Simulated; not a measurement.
Relaxing a structure of AlFe

The start is a relaxed AlFe cell, doubled along one cell vector, shaken by Gaussian noise of σ = 0.08 Å a coordinate. The structure is fully relaxed (lattice and positions, P = 0) with PBE (plane waves to 420 eV, PAW, scalar-relativistic). The first steps use a coarse 11×6×6 k-mesh.

Starting cell:
```yaml
crystal:
  lattice:
    - [3.00767, 0.00000, 0.00000]
    - [0.00000, 6.01534, 0.00000]
    - [0.00000, 0.00000, 5.69356]
  atoms:
    - { symbol: Al, position: [0.50494, 0.02539, 0.64633] }
    - { symbol: Al, position: [0.50541, 0.51476, 0.65343] }
    - { symbol: Al, position: [0.06541, 0.22886, 0.35785] }
    - { symbol: Al, position: [0.94757, 0.76813, 0.36212] }
    - { symbol: Fe, position: [0.47884, 0.00016, 0.13157] }
    - { symbol: Fe, position: [0.50857, 0.50327, 0.13960] }
    - { symbol: Fe, position: [0.01162, 0.23101, 0.90137] }
    - { symbol: Fe, position: [0.98693, 0.74393, 0.89680] }
```
Spin-polarised start, with parallel moments on Fe.

### Question
Which atoms feel the largest initial force, and how large is it?

### Answer
2.67 eV/Å, on Al3 (atoms numbered as listed).

### Question
By how much does the energy per atom fall from start to end?

### Answer
0.10 eV/atom.

### Question
Does it find its way back to the structure it was made from?

### Answer
It returns to the parent structure, P4/nmm (No. 129).

### Question
How do the shortest distances between atoms change?

### Answer
The closest pairs of elements (up to four, under 3.6 Å), start → end: Al–Fe 2.26 → 2.50 Å; Fe–Fe 2.37 → 2.50 Å; Al–Al 2.44 → 2.76 Å.

### Question
What magnetic moments remain?

### Answer
Net 0.90 μB/atom, ferromagnetic.

Final structure:

Space group P4/nmm, origin choice 1 (No. 129); a = 3.0076 Å, b = 3.0076 Å, c = 5.6936 Å, α = 90.00°, β = 90.00°, γ = 90.00°

| atom | site | symmetry | x | y | z |
|---|---|---|---|---|---|
| Al | 2c | 4mm | 0.0000 | 0.5000 | 0.1545 |
| Fe | 2c | 4mm | 0.5000 | 0.0000 | 0.3843 |

Final values are on a 15×15×8 k-mesh of the relaxed cell. Spin state reached: ferromagnetic (net 0.90 μB/atom), from parallel starting moments; other spin orders were not run from this start.

The relaxed structure here is a generated cell of AlFe: the first start was made by placing the elements on the sites of a structure type, and the end was not matched to a known phase here, so it may be hypothetical. Known forms of AlFe include space group No. 221.
